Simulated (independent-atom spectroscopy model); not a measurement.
Simulated ion backscattering from a thin film (Rutherford cross sections with L'Ecuyer screening, mean atomic weights, no energy loss or resonances); ideal resolution, and atoms about as light as the ion give no peak. Conditions: 2 MeV ⁴He ions, scattering angle 160°.

Problem. Which composition gives this spectrum?

```
energy (keV)  relative intensity
         742                 4.0
        1720                46.7
        1818               100.0
```

In this model the signal per atom, relative to the largest, is 0.0132 for the peak at 742, 0.467 for the peak at 1720, 1.00 for the peak at 1818.

A. Dy₂Rh₃O
B. DyRhO₃
C. Dy₂RhO
D. Dy₂Rh₃O₂

Solution. B. Assignments: 742 O, 1720 Rh, 1818 Dy. Intensity over signal per atom gives O 4.0/0.0132 ≈ 300, Rh 46.7/0.467 ≈ 100, Dy 100.0/1.00 ≈ 100, in the ratio 3 : 1 : 1.
